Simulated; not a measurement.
A starting guess for Na:

```yaml
crystal:
  lattice:
    - [-2.11500, 2.11500, 2.11500]
    - [2.11500, -2.11500, 2.11500]
    - [2.11500, 2.11500, -2.11500]
  atoms:
    - { symbol: Na, position: [0.00000, 0.00000, 0.00000] }
```

### Question
What pressure does PBEsol in a plane-wave PAW code find here?

### Answer
-0.3 GPa.

### Question
Cell and atoms are relaxed under the start's symmetry. What changes?

### Answer
The volume shrinks by 4.5 % and the energy changes by -2 meV/atom; space group Im-3m. Structure at the end of this first relaxation, on an 11×11×11 k-mesh:
```yaml
crystal:
  lattice:
    - [-2.08294, 2.08294, 2.08294]
    - [2.08294, -2.08294, 2.08294]
    - [2.08294, 2.08294, -2.08294]
  atoms:
    - { symbol: Na, position: [0.00000, 0.00000, 0.00000] }
```

Symmetry was held in the PBEsol relaxation.

Potentials: the later of the program's two PAW sets.
